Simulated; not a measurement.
Crystals of one structure type (wurtzite) and one family of elements, relaxed and computed with DFT-LDA with PAW potentials.

```json
[
 {"crystal": "BN", "V (Å³/atom)": "5.76", "highest Γ mode, no LO–TO term (cm⁻¹)": "1135"},
 {"crystal": "GaN", "V (Å³/atom)": "11.05", "highest Γ mode, no LO–TO term (cm⁻¹)": "698"},
 {"crystal": "BAs", "V (Å³/atom)": "13.23", "highest Γ mode, no LO–TO term (cm⁻¹)": "714"},
 {"crystal": "AlP", "V (Å³/atom)": "20.05", "highest Γ mode, no LO–TO term (cm⁻¹)": "?"},
 {"crystal": "GaAs", "V (Å³/atom)": "21.97", "highest Γ mode, no LO–TO term (cm⁻¹)": "270"},
 {"crystal": "AlAs", "V (Å³/atom)": "22.29", "highest Γ mode, no LO–TO term (cm⁻¹)": "364"},
 {"crystal": "InP", "V (Å³/atom)": "24.71", "highest Γ mode, no LO–TO term (cm⁻¹)": "334"}
]
```

**Question.** Fit a straight line to ln ω against ln V and predict the withheld value.

**Answer.** Least squares on the 6 shown rows: ln ω = -0.95 × ln V + (8.798), with a scatter of 15 %. For AlP this gives 384. The run itself gave 439, within the scatter.

Not the usual ambient phase: BN, wurtzite; BAs, wurtzite; AlP, wurtzite; GaAs, wurtzite; AlAs, wurtzite; InP, wurtzite. All cells were relaxed under the symmetry of their starts (and spin orders); stability against distortions was not tested throughout. Spin–orbit coupling is left out wherever it is not named.

Potentials: the later of the program's two PAW sets.
